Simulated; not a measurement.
Problem. TiRu (CsCl type, Pm-3m) is relaxed with DFT-PBEsol with PAW potentials. What lattice parameters of the conventional cell result?

Solution. a = 3.046 Å.

The workflow started from an entry of the Crystallography Open Database (COD). Its standing as an ambient phase is unchecked. The cell was relaxed with PBEsol under the symmetry of its start; its stability against distortions is not shown here. The run is not spin-polarised.

Potentials: the later of the program's two PAW sets.
